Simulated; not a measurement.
# Ba$_{2}$LuRuO$_{6}$ in the program, settings compared

Run with:

```bash
dft run input.yaml --threads 1 --pin off --max-ram 2560MiB --backend cpu --events-out ev --progress --plain --runs-dir out
```

Input:

```yaml
crystal:
  lattice:
    - [0.0, 4.182892, 4.182892]
    - [4.182892, 0.0, 4.182892]
    - [4.182892, 4.182892, 0.0]
  atoms:
    - { symbol: Lu, position: [0.0, 0.0, 0.0] }
    - { symbol: O, position: [0.7369, 0.2631, 0.2631] }
    - { symbol: O, position: [0.2631, 0.7369, 0.2631] }
    - { symbol: O, position: [0.2631, 0.7369, 0.7369] }
    - { symbol: O, position: [0.7369, 0.2631, 0.7369] }
    - { symbol: O, position: [0.2631, 0.2631, 0.7369] }
    - { symbol: O, position: [0.7369, 0.7369, 0.2631] }
    - { symbol: Ru, position: [0.5, 0.5, 0.5] }
    - { symbol: Ba, position: [0.25, 0.25, 0.25] }
    - { symbol: Ba, position: [0.75, 0.75, 0.75] }
  symmetry: { tolerance: 0.0003 }
kpoints:
  mp_grid: { grid: [4, 4, 4], shift: [0, 0, 0] }
magnetization:
  spin_polarized: false
scf:
  occupations: { method: fermi_dirac }
hamiltonian:
  pseudopotentials: { kind: paw }
  xc: r2scan
basis:
  ecutwfc: 500
output:
  forces: true
  stress: true
  eigenvalues: true
```

Origin of the cell: a database entry, scaled a little.

The smearing width isn't typed, so it takes its default of 0.1 eV.

Output of this run (shortened):

```
Pseudopotentials: kind: paw
Pseudopotential: Lu, paw, valence charge 25, recommended cutoff 500 eV (meta_gga), Lu.paw
Pseudopotential: O, paw, valence charge 6, recommended cutoff 500 eV (meta_gga), O.paw
Pseudopotential: Ru, paw, valence charge 16, recommended cutoff 500 eV (meta_gga), Ru.paw
Pseudopotential: Ba, paw, valence charge 10, recommended cutoff 500 eV (meta_gga), Ba.paw
Functional definition: r2SCAN
  exchange = r2scan_x(k0 = k0, k1 = k1, a1 = a1)
  correlation = r2scan_c
Crystal: 10 atoms, lattice volume = 146.373 Å³
Basis set: ecut = 500 eV, 3719 PW (Γ), exchange–correlation on 180×180×180 points (64 copies of the dense FFT grid, shifted against one another)
Bands: 59, of which v1, the nominal top of the filled ones, is band 49 counted from 1 (48 counted from 0)
[… 15 lines left out …]
Initial density: superposition of atomic densities (neutral atoms: chi_scale 0, normalization atom), corrected by the library's trained network
Functional: x = r2scan, c = r2scan; τ floored in thin density (d = 2e-4 eV/Å³)
SCF iter   1: F=—  HF=-35985.768122 eV  Δρ=1.19e-2  dr2=2.62e-1  dr2_τ=4.17e-1  defer=10
SCF iter   2: F=—  HF=-35985.992177 eV  Δρ=6.84e-3  dr2=6.08e-2  dr2_τ=1.76e-2  defer=22
SCF iter   3: F=—  HF=-35985.973880 eV  Δρ=3.82e-3  dr2=1.75e-2  dr2_τ=1.20e-3  defer=22
SCF iter   4: F=—  HF=-35985.971172 eV  Δρ=1.76e-3  dr2=5.04e-3  dr2_τ=5.72e-4  defer=22
SCF iter   5: F=—  HF=-35985.969783 eV  Δρ=5.80e-4  dr2=3.83e-4  dr2_τ=4.70e-5  defer=22
SCF iter   6: F=—  HF=-35985.969860 eV  Δρ=2.81e-4  dr2=1.55e-4  dr2_τ=1.20e-5  defer=22
SCF iter   7: F=—  HF=-35985.969820 eV  Δρ=8.16e-5  dr2=1.79e-5  dr2_τ=4.68e-7  defer=22
SCF iter   8: F=—  HF=-35985.969971 eV  Δρ=2.55e-5  dr2=1.41e-6  dr2_τ=1.12e-7  defer=22
SCF iter   9: F=—  HF=-35985.969971 eV  Δρ=8.75e-6  dr2=1.78e-7  dr2_τ=1.07e-8  defer=22
SCF iter  10: F=-35985.969971 eV  HF=-35985.969971 eV  Δρ=2.24e-6  dr2=8.41e-9  dr2_τ=1.26e-9
SCF 1 converged in 10 iterations: F = -35985.969971 eV  dr2 = 8.41e-9
SCF converged after 10 iterations
Free energy (F): -35985.969971 eV
Harris-Foulkes:  -35985.969971 eV  (|F-HF|=1.10e-8)
Internal energy: -35985.714615 eV  (E = F + TS)
E sigma→0 (E₀):  -35985.842293 eV
Entropy (-TS):   -0.255356 eV (-25.536 meV/atom)
Fermi energy:    11.344098 eV
--- Per-component energies (eV) ---
  E_band       = -241.780113
  E_kinetic    = 2320.333708
  E_local      = -12277.337105  (includes V_loc(G=0)·N_el)
  E_nonlocal   = 1305.748514
  E_hartree    = 4980.595623
  E_xc         = -1155.492615
  E_vxc        = -1490.223515  (∫ρ·V_xc dr)
  E_paw        = -22320.991527  (= ΣΔE_a)
  E_vpaw       = -150.990232  (= ΣTr[D̂ρ^β])
  E_aug_tail   = 0.006502  (compensation charges beyond the density's cutoff)
  E_vtau       = 89.495053  (kinetic-family band-sum trace: ∫τ·v_τ [+ j·A + Jᵃ·Aᵃ] dr)
  E_ewald      = -8838.893469
  E_core_change = 0.315754  (= ΣΔE_core)
  E_smearing   = -0.255356  (= −TS)
  Σ components = -35985.969971   (vs F -35985.969971, Δ=0.00e0)
--- Forces (eV/Å), atoms counted from 1 ---
  atom   1  Lu    -0.000000     0.000000    -0.000000
[… 4 lines left out …]
  atom   6  O      0.000000     0.000000     0.167514
  atom   7  O      0.000000     0.000000    -0.167514
  atom   8  Ru     0.000000     0.000000     0.000000
  atom   9  Ba     0.000000     0.000000     0.000000
  atom  10  Ba    -0.000000     0.000000     0.000000
  max |Σ_I F_I| component: 8.33e-17 eV/Å
--- Stress (GPa, compression-positive) ---
       -5.400326       0.000000      -0.000000
       -0.000000      -5.400326      -0.000000
       -0.000000      -0.000000      -5.400326
  P = ⅓ Tr σ = -5.4003 GPa (-54.003 kbar)
```

The same input was run again with these changes:

1. `scf.mixing.algorithm` default → anderson; `scf.mixing.beta` default → 0.7
2. `scf.algorithm` default → direct_min
3. `scf.mixing.algorithm` default → broyden; `scf.mixing.beta` default → 0.2; `scf.mixing.ndim` default → 2; `hamiltonian.hubbard` default → { sites: [{ species: Ru, l: d, u_eff: 3.0 }], double_counting: fll }
4. `basis.xc_grid` default → 3

| run | end | SCF iterations | P (GPa) | max force component (eV/Å) | moment (μB) | ΔE(σ→0) (meV/atom) |
| --- | --- | --- | --- | --- | --- | --- |
| base | converged | 10 | -5.40 | 0.168 | – | 0 |
| 1 | converged | 12 | -5.40 | 0.168 | – | 0.00 |
| 2 | converged | 8 | -5.40 | 0.168 | – | 0.00 |
| 3 | converged | 26 | -5.09 | 0.051 | – | – |
| 4 | converged | 10 | -5.40 | 0.167 | – | 0.00 |

Energies are compared only where functional, datasets, charge and starting cell are the same.

Caveats of the base run: no moments, though an odd count or open d shells may carry them; no spin-orbit coupling, though heavy elements are present; the k mesh is coarse if the cell is a metal.

Time of the base run: 7.2 s on 1 thread of Intel(R) Xeon(R) 6975P-C (Granite Rapids) (shared host), peak memory 0.94 GiB, from the program's own first density.
